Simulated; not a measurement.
Ba₂N:
```cif
data_Ba2N
_chemical_formula_sum 'Ba2 N1'
_space_group_name_H-M_alt 'P 1'
_space_group_IT_number 1
_cell_length_a 7.71854
_cell_length_b 7.71854
_cell_length_c 7.71854
_cell_angle_alpha 28.935
_cell_angle_beta 28.935
_cell_angle_gamma 28.935
loop_
_space_group_symop_operation_xyz
  'x, y, z'
loop_
_atom_site_label
_atom_site_type_symbol
_atom_site_fract_x
_atom_site_fract_y
_atom_site_fract_z
_atom_site_occupancy
Ba1 Ba 0.73305 0.73305 0.73305 1
Ba2 Ba 0.26695 0.26695 0.26695 1
N1 N 0.00000 0.00000 0.00000 1
```

Relaxed with LDA.

Q: Decompose the optical modes at the zone centre into irreducible representations, and say which are infrared and Raman allowed.

A: Point group -3m: Γ_opt = A1g + A2u + Eg + Eu. Infrared: A2u, Eu. Raman: A1g, Eg.

Q: Assign frequencies (DFPT, LDA in a plane-wave PAW code).

A: Eg 65, A1g 141, Eu 220, A2u 331 cm⁻¹.

Space group R-3m. The first step of the workflow began from a Materials Project structure, measured or hypothetical; the Crystallography Open Database files this formula in space group No. 166, but the cells were not matched. Whether it is the stable phase at ambient conditions was not checked. Symmetry was held in the LDA relaxation; its stability against distortions is not shown here. With an odd number of electrons in the cell and no spin polarisation, the count alone makes it a metal. As this level gives no gap, phonon frequencies hold no LO–TO term and depend on the k-mesh and smearing (Fermi–Dirac, 0.1 eV here). Scalar-relativistic: spin–orbit coupling is off unless named, which matters more the heavier the elements.

Potentials: the later of the program's two PAW sets.
